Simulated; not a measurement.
Given:

Relaxed AlGaAs2 (space group R3m):

```
CELL_PARAMETERS angstrom
      2.00396     1.15699     6.54457
     -2.00396     1.15699     6.54457
      0.00000    -2.31398     6.54457
ATOMIC_POSITIONS crystal
  Al 0.99977 0.99977 0.99977
  Ga 0.50016 0.50016 0.50016
  As 0.12498 0.12498 0.12498
  As 0.62511 0.62511 0.62511
```

In each cell atom 3 (As, nearest neighbour Ga at 2.455 Å; its periodic images, 4.0 Å or more away, move with it) moves by s·(0.707, 0.707, 0.000) (along Cartesian [110]), the rest being held.

The numbers are results of PBEsol (plane waves to 420 eV, PAW, scalar-relativistic), not measurements. k mesh 8×8×8 (Γ-centred), Fermi-Dirac smearing 0.05 eV. Energies are smeared free energies. As the smearing reaches across the gap at some points, energies and forces of such displacements shift with the k mesh and the smearing. AlGaAs2 was relaxed with its symmetry unable to fall. This structure of AlGaAs2 comes from the Materials Project and wasn't matched to a measured cell, so whether it has been observed is unchecked. The zero of ΔE is the undisplaced structure.

The scan covers s from -0.740 to 0.740 Å in 11 points.

Problem. Is this a single well or a double well?

Solution. A single well with its minimum at or next to zero displacement.

Problem. Is the energy the same for displacements of ±0.740 Å, and if not, which side lies higher?

Solution. Not even: the negative side lies higher at ±0.740 Å. With its periodic images moving along, the atom's site symmetry in this cell is 3m.

Problem. What is the energy change at s = 0.740 Å?

Solution. 1693 meV/cell.

Problem. What force acts on the atom along the line at s = -0.740 Å?

Solution. 14.6 eV/Å.

Problem. What is the force constant k = d²E/ds² of this move at s = 0?

Solution. 9.04 eV/Å².

(For displaced atoms, the force is minus the slope of the energy, and its curvature is a force constant, which sets phonon frequencies.)
